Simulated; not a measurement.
BPO4 (I-4), relaxed with PBE (plane waves, PAW): a = 4.434 Å, b = 4.434 Å, c = 6.709 Å, α = 90.00°, β = 90.00°, γ = 90.00°.

| Item | Value |
|---|---|
| gap (eV) | 7.25 |
| ΔH_f (eV/atom) | -2.27 |

Q: The same phase is relaxed and computed with r²SCAN in the same code. What are the cell and these values now?

A: a = b = 4.3511 Å, c = 6.6601 Å, α = β = γ = 90.00°.

- gap (eV) = 8.25
- ΔH_f (eV/atom) = -2.45

Standing as an ambient phase not checked: BPO4, I-4 (B on 2d, P on 2a, O on 8g). All cells were relaxed under the symmetry of their starts (and spin orders); stability against distortions was not tested throughout.

Potentials: the earlier of the program's two PAW sets. The files were generated under PBE; for other functionals the program regenerates the frozen cores, and for LDA and PBEsol the local potential too.

The program is a plane-wave DFT code.

Formation energies count from the lowest solids of the elements computed at the same level, not from gases.
